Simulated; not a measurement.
# Point defect: Li interstitial in WO₃

These are results of DFT PBE+U, scalar-relativistic, plane waves, PAW, not measurements. (420 eV cutoff, 2×2×2 k-mesh, shifted by half a step, Gaussian smearing of 0.01 eV, collinear spin, U_eff W 6.2 eV on d shells)

Host crystal, relaxed:

```
CELL_PARAMETERS angstrom
3.82720 0.00000 0.00000
0.00000 3.82720 0.00000
0.00000 0.00000 3.82720
ATOMIC_POSITIONS crystal
W 0.00000 0.00000 0.00000
O 0.00000 0.00000 0.50000
O 0.00000 0.50000 0.00000
O 0.50000 0.00000 0.00000
```

Supercell of 32 atoms, rows in host cell vectors: 0 -2 0; 2 0 0; 0 0 2. Atoms relax at the host's cell from a start displaced at random by 0.06 Å near the defect, so other minima may exist. The cell is small, so energies carry finite-size errors of tenths of an eV. The host's Kohn–Sham gap is 1.06 eV.

With moments and this functional the run may sit in a state above the lowest one. Spin-orbit coupling is left out, which matters for the bands and energies of heavy elements.

Defect: Li interstitial set at (0.500, 0.500, 0.500) of the host cell. In charge 0 some atom moved by up to 0.9 Å, so the relaxed defect can differ in kind from the start. Before relaxation its nearest neighbours are 12 O at 2.71 Å.

| charge | moment (μB) | largest move (Å) | atoms near the site |
| --- | --- | --- | --- |
| 0 | 1.00 | 0.91 | 1 O at 1.98 Å, 1 O at 2.00 Å, 2 O at 2.03 Å, 1 W at 2.89 Å, 1 W at 2.92 Å, 2 W at 2.94 Å |

Wall-clock times, where recorded: PBE+U single point (32 atoms), 17 s on 4 threads of Arm Neoverse N1; PBE+U relaxation (33 atoms), 27 min on 4 threads of virtual AMD Turin (Zen 5). Launch command of the longer: `dft run input.yaml --threads 4 --pin off --max-ram 10240MiB --backend cpu --events-out ev --progress --plain --runs-dir out`. This isn't a like-for-like benchmark. The machines were shared, and the program was a development build.
